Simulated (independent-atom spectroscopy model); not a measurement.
# X-ray reflectivity of HfN / Nb / Hf / Si

Calculated: specular X-ray reflectivity by Parratt recursion with Névot-Croce roughness and Henke factors; no beam divergence or background; θ is the grazing angle of incidence, not 2θ. Photon energy 8047.8 eV; layers from the top.

```
layer  density (g/cm³)  thickness (nm)  roughness of its top (nm)
  HfN            13.21              46                       0.55
   Nb             7.32            6.28                       0.45
   Hf            12.58              31                       0.32
   Si             2.33       substrate                       0.83
```

(θ (°), log₁₀ R): (0.060, -0.01), (0.070, -0.01), (0.080, -0.01), (0.090, -0.01), (0.100, -0.01), (0.110, -0.02), (0.120, -0.02), (0.130, -0.02), (0.140, -0.02), (0.150, -0.02), (0.160, -0.02), (0.170, -0.03), (0.180, -0.03), (0.190, -0.03), (0.200, -0.03), (0.210, -0.03), (0.220, -0.04), (0.230, -0.04), (0.240, -0.04), (0.250, -0.04), (0.260, -0.04), (0.270, -0.05), (0.280, -0.05), (0.290, -0.05), (0.300, -0.06), (0.310, -0.06), (0.320, -0.06), (0.330, -0.07), (0.340, -0.07), (0.350, -0.08), (0.360, -0.08), (0.370, -0.09), (0.380, -0.10), (0.390, -0.10), (0.400, -0.11), (0.410, -0.13), (0.420, -0.14), (0.430, -0.17), (0.440, -0.20), (0.450, -0.26)

Away from its ends the grid shows no minima deeper than 0.02 in log₁₀ R, and log₁₀ R is -0.3 at 0.45°.
